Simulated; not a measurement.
## PaS₃ (ReO3-type structure)

Computed with an electronic-structure code (plane waves, PAW, 420 eV cutoff): PBEsol, scalar-relativistic, collinear spin, 6×6×6 k-mesh, Gaussian smearing of 0.05 eV; PAW files: the program's generated set soft_2.

```xyz
4
Lattice="5.4742 0.0000 0.0000 0.0000 5.4742 0.0000 0.0000 0.0000 5.4742" Properties=species:S:1:pos:R:3 pbc="T T T"
Pa    0.0000    0.0000    0.0000
S     2.7371    0.0000    0.0000
S     0.0000    0.0000    2.7371
S     0.0000    2.7371    0.0000
```

This is a trial structure made by placing the elements on a prototype's sites, so it needn't be the stable form. The ideal cubic cell shuts out tilts of the octahedra, which such structures often take.

Magnetic state: non-magnetic, site spin moments none.

At this volume the pressure is -7.3 GPa, so the search was stopped short, and this level's equilibrium lies at a smaller volume.

The cell has space group Pm-3m (read at 0.01 Å). In it the stress is -7.32, -7.32, -7.32, 0.00, 0.00, 0.00 GPa and the largest force component 0.000 eV/Å. Each change below starts from this cell, without further relaxation. Stress is in GPa, positive in compression, in the order xx, yy, zz, yz, xz, xy; energies are counted from the cell above and are free energies with the smearing's entropy, which match forces and stress in a metal.

Question: What happens when atom 1 (Pa) is moved by 0.20 Å along z?

Answer: The energy changes by 99.5 meV per cell, and the force on it along the shift is -1.066 eV/Å (−F/u = 5.33 eV/Å²). Stress: -7.19, -7.19, -5.71, 0.00, 0.00, 0.00.
```tsv
atom	Fx (eV/Å)	Fy	Fz
Pa1	0.000	0.000	-1.066
S2	0.000	0.000	0.271
S3	0.000	0.000	0.523
S4	0.000	0.000	0.271
```
In a harmonic crystal the energy would rise by −½F·u = ½ × 5.33 × 0.20² eV = 106.6 meV, close to the run's value; the rest is anharmonic or numerical.

Question: What stress follows from an engineering strain of -2 % in zz, atoms carried along?

Answer: -7.29, -7.29, -5.48, 0.00, 0.00, 0.00 GPa; the energy changes by -131.9 meV per cell.
The change of the stress over the strain gives a clamped-atom stiffness of about 92 GPa for this component, a secant value that lies under the elastic constant in tension and over it in compression, by several per cent for each per cent of strain.

For elements this heavy, spin–orbit coupling would shift levels and gaps; it isn't included here. The starting moments died out; a magnetic state reached from other starts isn't excluded.

Time and hardware: 3 timed runs behind this (inputs of 4 atoms) needed 8.4 to 13 s of wall time each, on 4 threads (processor not recorded). The program was a development build.
